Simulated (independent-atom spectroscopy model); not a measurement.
Calculated for a thin film: kinematic factor at the mean atomic weight, Rutherford cross section in the laboratory frame with L'Ecuyer screening, area = atoms × cross section. Energy loss, isotope splitting and nuclear resonances are left out, resolution is ideal, and atoms about as light as the ion give no peak. Conditions: 2 MeV ⁴He ions, scattering angle 165°.

Question: Which composition gives this spectrum?

| energy (keV) | relative intensity |
| --- | --- |
| 1111 | 9.7 |
| 1610 | 24.3 |
| 1811 | 100.0 |

In this model the signal per atom, relative to the largest, is 0.0388 for the peak at 1111, 0.243 for the peak at 1610, 1.00 for the peak at 1811.

A. TbAl₂Ge₂
B. Tb₂AlGe₆
C. Tb₂AlGe₃
D. Tb₂Al₅Ge₂

Answer: D. Assignments: 1111 Al, 1610 Ge, 1811 Tb. Intensity over signal per atom gives Al 9.7/0.0388 ≈ 250, Ge 24.3/0.243 ≈ 100, Tb 100.0/1.00 ≈ 100, in the ratio 5 : 2 : 2.
